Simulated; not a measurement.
MoGe$_{2}$N$_{4}$:
```xyz
7
Lattice="2.9926 0.0000 0.0000 -1.4963 2.5916 0.0000 0.0000 0.0000 41.0000" Properties=species:S:1:pos:R:3 pbc="T T F"
N      0.0000     1.7278    16.8440
Ge     1.4963     0.8639    17.4384
N      1.4963     0.8639    19.2899
Mo     0.0000     0.0000    20.5000
N      1.4963     0.8639    21.7101
Ge     1.4963     0.8639    23.5616
N      0.0000     1.7278    24.1560
```
Free-standing layer in the xy plane with vacuum along z and no interaction between images.

Relaxed with r²SCAN+D4. r²SCAN+D4 in a plane-wave PAW code gives a gap of 1.10 eV.

Q: What gap does HSE06 give on the same cell (PAW)?

A: 1.45 eV, 0.34 eV more. The hybrid was solved on a coarser mesh and at special points; its gap is the smallest among all of these.

| k | v1 r²SCAN+D4 | c1 r²SCAN+D4 | v1 HSE06 | c1 HSE06 |
|---|---|---|---|---|
| Γ | -0.01 | 2.56 | … | … |
| M | -1.09 | 2.65 | … | … |
| K | -0.70 | 1.10 | -0.62 | 1.45 |

Q: Top valence (v1) and lowest conduction level (c1) in eV from each method's valence maximum (which need not be a listed point): supply the withheld HSE06 values.

A: 
- Γ, v1 HSE06: 0.00
- Γ, c1 HSE06: 3.19
- M, v1 HSE06: -1.21
- M, c1 HSE06: 3.29

Cost on shared cores: the r²SCAN+D4 run (SCF on a 18×18×1 mesh, then bands and DOS) around 6 core-minutes (rough), the HSE06 run (SCF on 9×9×1, then a few points) very roughly 10 core-minutes; the tasks are unlike.

Space group P-6m2 (MA2Z4 (prismatic core, outer Z over the empty site)-type). The layer was typed in or built on a layer type; whether it exists free-standing was not checked. The r²SCAN+D4 relaxation kept the symmetry of its start; its stability against distortions is not shown here. The run is not spin-polarised. Scalar-relativistic: spin–orbit coupling is off unless named, which matters more the heavier the elements.

Potentials: the later of the program's two PAW sets.
